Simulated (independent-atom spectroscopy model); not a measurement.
Simulated characterisation of Li₃Mn₈O₄F₁₂

Density 3.661 g/cm³ (from a DFT-relaxed cell); formula mass 752 g/mol; mass fractions Li 2.8 %, Mn 58.4 %, O 8.5 %, F 30.3 %.

**Electron-excited X-ray lines.** Simulated for a thin foil from relativistic binary-encounter-Bethe cross sections with tabulated yields, Coster-Kronig feeding and branching; no absorption or detector response. Only a fixed set of main lines is modelled (Kα, Kβ; from Sc Lℓ, Lη, Lα, Lβ1-4,6,15, Lγ1-3; from Gd Mα and Mβ, which are rough), and Siegbahn partners within 80 eV are merged at their weighted mean. Lines under 0.5 % are left out.

Conditions: 300 keV beam, spectrum up to 20 keV.

| energy (keV) | assignment | relative intensity |
| --- | --- | --- |
| 0.525 | O Kα1,2 | 23.7 |
| 0.556 | Mn Lℓ | 8.0 |
| 0.568 | Mn Lη | 2.3 |
| 0.637 | Mn Lα1,2 | 60.2 |
| 0.648 | Mn Lβ1 | 18.6 |
| 0.677 | F Kα1,2 | 80.8 |
| 0.720 | Mn Lβ3,4 | 3.7 |
| 5.895 | Mn Kα1,2 | 100.0 |
| 6.490 | Mn Kβ1,3 | 13.4 |

**Photoelectron survey.** Simulated without chemical shifts from Dirac-Slater cross sections, dipole angular factors and TPP-2M paths; analyser transmission is flat. The TPP-2M gap parameter is set to 0, which shortens the paths if the solid is an insulator. Listed are full shells bound by more than 14 eV, with kinetic energy above 150 eV and area above 1 % of the strongest (a doublet is listed only if both partners pass the cuts on binding and kinetic energy, and then whole if its stronger partner passes 1 %); Auger lines and the 2s levels of N, O and F are left out, and shallow levels are bands in real solids.

Conditions: photon energy 1486.7 eV, 45° between source and analyser.

```
binding energy (eV)  assignment  relative intensity
               47.2       Mn 3p                23.8
               82.3       Mn 3s                10.2
              532.0        O 1s                16.4
              638.7    Mn 2p3/2               100.0
              649.9    Mn 2p1/2                51.4
              685.4        F 1s                65.7
              769.1       Mn 2s                39.0
```
